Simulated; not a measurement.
## Ca2H3Br with scf.convergence.dr2_threshold changed

Computed with a plane-wave PAW code (scalar-relativistic, PAW set soft_2): PBEsol, no spin polarisation, 420 eV cutoff, k-mesh 9×9×4. These are the settings of the reference run.

Cell:

```
Br Ca H
1.0
     3.85053    0.00000    0.00000
    -1.92527    3.33466    0.00000
     0.00000    0.00000    6.73857
Br Ca H
1 2 3
Direct
  0.00000 0.00000 0.00000
  0.66667 0.33333 0.68663
  0.33333 0.66667 0.31337
  0.66667 0.33333 0.35079
  0.33333 0.66667 0.64921
  0.00000 0.00000 0.50000
```

The reference run of this cell is solved again as a single point with these keys changed:

| key | reference run | changed run |
| --- | --- | --- |
| scf.convergence.dr2_threshold | not typed | 1e-06 |

How far do the results move?



| quantity | reference run | changed run |
| --- | --- | --- |
| energy, changed less reference (meV an atom) | 0 | 0.0 |
| pressure (GPa) | 0.0 | 0.0 |
| largest force (eV/Å) | 0.00 | 0.00 |
| gap on the mesh (eV) | 1.43 | 1.43 |

It took 6 iterations from the trained starting density.

Caveats: a single point, atoms not relaxed again; semilocal functionals make gaps too small and can close them.

Time and hardware: of two timed runs behind this (inputs of 6 atoms), the shorter took 0.81 s of wall time and the longer 5.1 s, on 8 threads of Intel Xeon Platinum 8488C (Sapphire Rapids). Of these: PBEsol cell relaxation, 5.1 s. The hosts were shared with other jobs. The program was a development build.
